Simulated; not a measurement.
NaCl (rock salt, space group No. 225) at seven volumes, the unnamed program at the PBE level (PAW), scaled uniformly. One row is withheld.

```
V (Å³/atom)  P (GPa)  gap on the k-mesh (eV)
-----------  -------  ----------------------
21.016          2.78                    5.37
21.709          1.69                    5.24
22.402          0.78                    5.11
23.095          0.00                    5.00
23.787         -0.65                    4.89
24.480         -1.20                    4.79
25.173             ?                       ?
```

### Question
Fit the shown pressures and predict the withheld one.

### Answer
P = (3/2)B₀(x^(7/2) − x^(5/2))[1 + (3/4)(B′ − 4)(x − 1)] with x = (V₀/V)^(2/3). Least squares on the six rows gives V₀ = 23.098 Å³/atom, B₀ = 23.6 GPa, B′ = 4.63. At V = 25.173, x = 0.9443 and P = -1.66 GPa. The run itself gave -1.67 GPa.

### Question
Do the same for the gap.

### Answer
A parabola in y = ln(V/V₀) gives E_g = 5.00 + (-3.7)y + (2)y² eV; at y = 0.0860 that is 4.70 eV. The run gave 4.69 eV.

Space group Fm-3m (rock salt). Symmetry was held in the PBE relaxation; phonons on a q-mesh show no instability.

Potentials: the later of the program's two PAW sets.
